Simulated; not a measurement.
A relaxed structure of Mg$_{2}$Si. Computed with PBE (plane waves to 420 eV, PAW, scalar-relativistic).

```xyz
12
Lattice="7.0458 0.0000 0.0000 0.0000 4.1909 0.0000 0.0000 0.0000 8.0484" Properties=species:S:1:pos:R:3 pbc="T T T"
Mg     0.2306     1.0477     2.6957
Mg     3.7535     1.0477     1.3285
Mg     6.8152     3.1432     5.3527
Mg     3.2923     3.1432     6.7198
Mg     4.5059     1.0477     4.5140
Mg     0.9830     1.0477     7.5586
Mg     2.5398     3.1432     3.5344
Mg     6.0627     3.1432     0.4898
Si     1.7839     1.0477     5.0408
Si     5.3068     1.0477     7.0317
Si     5.2618     3.1432     3.0075
Si     1.7390     3.1432     1.0166
```

**Question.** Find the space group and the Wyckoff positions (tolerance 0.01 Å).

**Answer.** Space group Pnma (No. 62); a = 7.0458 Å, b = 4.1909 Å, c = 8.0484 Å, α = 90.00°, β = 90.00°, γ = 90.00°

| atom | site | symmetry | x | y | z |
|---|---|---|---|---|---|
| Mg | 4c | .m. | 0.0327 | 0.2500 | 0.3349 |
| Mg | 4c | .m. | 0.1395 | 0.2500 | 0.9391 |
| Si | 4c | .m. | 0.2468 | 0.7500 | 0.1263 |

This is the AFLOW prototype A2B_oP12_62_2c_c (C23, as in PbCl2).

**Question.** Give the shortest distances between elements (the closest pairs, up to four, under 3.6 Å).

**Answer.** Mg–Si 2.64 Å; Mg–Mg 3.04 Å.

```yaml
volume_per_atom: 19.80 Å³
```

No spin polarisation in the result.

The run could not lose the symmetry of its start.

The first start was generated by placing the elements on the sites of a structure type. Materials Project lists a structure of Mg2Si in the same space group, Pnma (No. 62); the sites were not compared with it, nor with measured phases. Known forms of Mg2Si include space group No. 225.
